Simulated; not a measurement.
An input:

Input:
```yaml
crystal:
  lattice:
    - [2.0743933797, 1.1976515762, 9.8164926852]
    - [-2.0743933797, 1.1976515762, 9.8164926852]
    - [0.0, -2.3953031523, 9.8164926852]
  atoms:
    - { symbol: Bi, position: [0.3990097192, 0.3990097192, 0.3990097192] }
    - { symbol: Bi, position: [0.6009902808, 0.6009902808, 0.6009902808] }
    - { symbol: Se, position: [0.0, 0.0, 0.0] }
    - { symbol: Se, position: [0.2150048952, 0.2150048952, 0.2150048952] }
    - { symbol: Se, position: [0.7849951048, 0.7849951048, 0.7849951048] }
kpoints:
  mp_grid: { grid: [8, 8, 8] }
hamiltonian:
  xc: r2scan
  dispersion: d4
  pseudopotentials: { kind: paw }
scf:
  occupations: { method: gaussian, width: 0.01 }
relax:
  f_tol: 0.01
  max_steps: 60
  cell: { stress_tol: 0.008 }
output: { eigenvalues: true }
```

Problem. How many symmetry operations and irreducible k-points will the run report?

Solution. 12 operations, 65 of 512 k-points.

Problem. With a cutoff of 500 eV, how many plane waves at Γ?

Solution. 3707.

It took about 4 core-minutes (a rough figure) on shared server cores.

Space group R-3m. Symmetry was held in the r²SCAN+D4 relaxation. Spin–orbit coupling is left out wherever it is not named.

Potentials: the later of the program's two PAW sets.

The program is a plane-wave DFT code.
